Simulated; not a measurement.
C:
```xyz
6
Lattice="-1.3228 2.7612 2.3225 1.3228 -2.7612 2.3225 1.3228 2.7612 -2.3225" Properties=species:S:1:pos:R:3 pbc="T T T"
C      0.4684     0.9396     2.3225
C      0.8544     1.8216     0.0000
C     -0.8544     1.8216     2.3225
C      2.1772     0.9396     0.0000
C      0.0000     0.0000     1.1612
C      0.0000     0.0000     3.4837
```

Relaxed with PBEsol. Special points in fractions of this cell's reciprocal vectors: Γ (0.000, 0.000, 0.000); X (0.500, -0.500, 0.500); F0 (0.307, -0.307, 0.693); Σ0 (-0.307, 0.307, 0.307); Λ0 (0.427, 0.427, -0.427); G0 (0.573, -0.427, 0.427); R (0.000, 0.500, 0.000); W (0.250, 0.250, 0.250); S (0.500, 0.000, 0.000); T (0.000, 0.000, 0.500).

**Question.** List the band energies nearest the valence-band maximum at these points for PBEsol (plane waves, PAW).

**Answer.** In eV from the valence-band maximum; about four levels below and three above (degenerate sets whole), none deeper than 8.9 eV; points with the same levels are listed once.

```json
[
 {"k": "Γ", "below": "-4.32 -4.01 -2.66 -1.27", "above": "4.38 4.54 6.26"},
 {"k": "X", "below": "-2.96 -2.41 -1.61 0.00", "above": "2.72 4.29 4.51"},
 {"k": "F0", "below": "-4.45 -3.11 -2.97 -2.67", "above": "3.79 4.55 4.57"},
 {"k": "Λ0", "below": "-2.98 -2.33 -2.23 -0.16", "above": "2.79 4.40 4.75"},
 {"k": "R", "below": "-4.48 -4.48 -3.70 -3.70", "above": "3.25 3.25 5.09 5.09"},
 {"k": "W", "below": "-7.17 -7.17 -3.95 -3.95", "above": "5.17 5.17 6.64 6.64"},
 {"k": "S", "below": "-3.62 -3.62 -2.09 -2.09", "above": "3.53 3.53 6.51 6.51"},
 {"k": "T", "below": "-7.06 -4.14 -3.28 -3.06", "above": "3.94 4.24 5.59"}
]
```

Space group Ibam. The start of the workflow was typed in or built on a structure type; neither database checked (COD, Materials Project) lists it. It is not the phase usual at ambient conditions (space group No. 194, 227). The PBEsol relaxation kept the symmetry of its start; its stability against distortions is not shown here. The volume moved by 18 % from the start of the relaxation.

Potentials: the earlier of the program's two PAW sets. The files were generated under PBE; for other functionals the program regenerates the frozen cores, and for LDA and PBEsol the local potential too.
